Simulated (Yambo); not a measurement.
Yambo run on Cd$_{2}$TeS (space group P3m1, No. 156). The wavefunctions are PBE (stringent potentials; pw.x of Quantum ESPRESSO, ONCV potentials, scalar-relativistic) ones on a 3×3×2 mesh (35 occupied bands); a = b = 4.3481 Å, c = 7.1397 Å, α = β = 90.00°, γ = 120.00°.

Yambo input:

```
rim_cut
HF_and_locXC
RandQpts= 1000000
RandGvec= 1 Ry
EXXRLvcs= 120 Ry
VXCRLvcs= 480 Ry
% QPkrange
 1 | 1 | 35 | 36 |
 2 | 2 | 35 | 36 |
 5 | 5 | 35 | 36 |
 6 | 6 | 35 | 36 |
%
```

k points by index: 1 = Γ, 2 = A, 5 = K, 6 = H.

The o-*.hf file then holds:

```
#    K-point    Band    Eo [eV]    Ehf [eV]    Vxc [eV]    Vnlxc [eV]
#
    1    35    0.000000    -2.197625    -14.41149    -16.60912
    1    36    0.102922    3.948328    -11.06414    -7.218735
    2    35    -0.110644    -2.312773    -14.13821    -16.34034
    2    36    1.337816    5.491673    -11.21908    -7.065228
    5    35    -2.113333    -4.948213    -12.63751    -15.47239
    5    36    3.362662    6.932921    -8.672441    -5.102182
    6    35    -1.331130    -3.716874    -13.45095    -15.83670
    6    36    2.895991    7.053788    -11.04700    -6.889201
```
Exchange alone, without screening.

Spin-orbit coupling is not included.

Geometry relaxed with PBEsol.

The structure is a Materials Project entry; no match was found in the copy of COD used, and its stability was not checked.
